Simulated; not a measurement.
# Structures of Ni2Ir: which is lowest?

Plane-wave DFT with scalar-relativistic PAW potentials, cutoff 420 eV, Γ-centred meshes chosen by cell and gap, Gaussian smearing with energies taken to zero width. Every cell was relaxed (cell and atoms) in a run of its own, within the symmetry of its start. Functional: PBEsol.

Relaxed structures (starts from databases or built by putting these elements on another compound's sites):
A. P6_3/mmc, 6 atoms in the computed cell, a = 4.105 Å, c = 4.939 Å; sites (symmetry × multiplicity) Ir -6m2 × 2, Ni -3m. × 2 + -6m2 × 2; start: built
B. Fm-3m, 3 atoms in the computed cell, a = 5.573 Å; sites (symmetry × multiplicity) Ni -43m × 8, Ir m-3m × 4; start: built

Question: Rank them by energy. Could pressure change the order?

Answer:
| structure | group | E − E(lowest) (meV/atom) | V (Å³/atom) | gap on mesh (eV) |
| --- | --- | --- | --- | --- |
| A | P6_3/mmc | 0.0 | 12.01 | 0.00 |
| B | Fm-3m | 446 | 14.43 | 0.00 |

A is lowest, 446 meV/atom under B. The lowest is also the densest of these, so pressure wouldn't bring one of the others in at first order. Other structures may lie lower than all of these, and vibrations aren't counted.

Spin-orbit coupling is left out, which matters for the bands of heavy elements. Magnetic cells started from one order each; another order can shift an energy by tens of meV per atom.

Timing: of two timed runs behind this (PBEsol cell relaxation; inputs of 3 to 6 atoms), the shorter took 46 s of wall time and the longer 6.6 min, on one thread of Arm Neoverse V2 or Intel Xeon Platinum 8488C (Sapphire Rapids). Launch command: `dft run input.yaml --threads 1 --pin off --max-ram 2560MiB --backend cpu --events-out ev --progress --plain --runs-dir out`. The hosts were shared with other jobs. The program was a development build.
